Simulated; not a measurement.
SiO₂ in space group Pbcn (No. 60; Si on 4c, O on 8d) at seven volumes, plane-wave PAW PBEsol, shape and atoms relaxed at each. One row is withheld.

```json
[
 {"V (Å³/atom)": "7.014", "P (GPa)": "35.63", "gap on the k-mesh (eV)": "7.31"},
 {"V (Å³/atom)": "7.245", "P (GPa)": "21.84", "gap on the k-mesh (eV)": "6.72"},
 {"V (Å³/atom)": "7.476", "P (GPa)": "?", "gap on the k-mesh (eV)": "?"},
 {"V (Å³/atom)": "7.707", "P (GPa)": "-0.01", "gap on the k-mesh (eV)": "5.64"},
 {"V (Å³/atom)": "7.938", "P (GPa)": "-8.58", "gap on the k-mesh (eV)": "5.14"},
 {"V (Å³/atom)": "8.170", "P (GPa)": "-15.85", "gap on the k-mesh (eV)": "4.68"},
 {"V (Å³/atom)": "8.401", "P (GPa)": "-21.95", "gap on the k-mesh (eV)": "4.25"}
]
```

**Question.** Fit the shown pressures and predict the withheld one.

**Answer.** P = (3/2)B₀(x^(7/2) − x^(5/2))[1 + (3/4)(B′ − 4)(x − 1)] with x = (V₀/V)^(2/3). Least squares on the six rows gives V₀ = 7.707 Å³/atom, B₀ = 308 GPa, B′ = 4.39. At V = 7.476, x = 1.0205 and P = 10.02 GPa. The run itself gave 10.06 GPa.

**Question.** Do the same for the gap.

**Answer.** A parabola in y = ln(V/V₀) gives E_g = 5.64 + (-16.9)y + (9)y² eV; at y = -0.0304 that is 6.16 eV. The run gave 6.16 eV.

The workflow started from a Materials Project entry. This is the α-PbO₂-type structure of seifertite, a high-pressure form of silica with six-coordinate Si, not quartz, the stable phase at ambient conditions (space group No. 152 or 154). The cell was relaxed with PBEsol under the symmetry of its start; its stability against distortions is not shown here.

Potentials: the earlier of the program's two PAW sets. The files were generated under PBE; for other functionals the program regenerates the frozen cores, and for LDA and PBEsol the local potential too.
